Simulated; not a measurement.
With r²SCAN in a plane-wave PAW code, LaP2Pd2 in the tetragonal phase (I4/mmm; La on 2a, P on 4e, Pd on 4d) relaxes to a = 4.213 Å, c = 9.941 Å. Against the elements it lies at -1.09 eV/atom, with no fitted shifts.

Electronic character: metallic (no gap).

The workflow started from a Materials Project entry (that database holds measured and hypothetical structures alike); the Crystallography Open Database copy checked does not list it. Its standing as an ambient phase is unchecked. The r²SCAN relaxation kept the symmetry of its start; whether a distortion lowers the energy is not shown. No spin polarisation was allowed. The references are the lowest solids computed at this level, not always the standard phases. Spin–orbit coupling is left out wherever it is not named.

Potentials: the later of the program's two PAW sets.
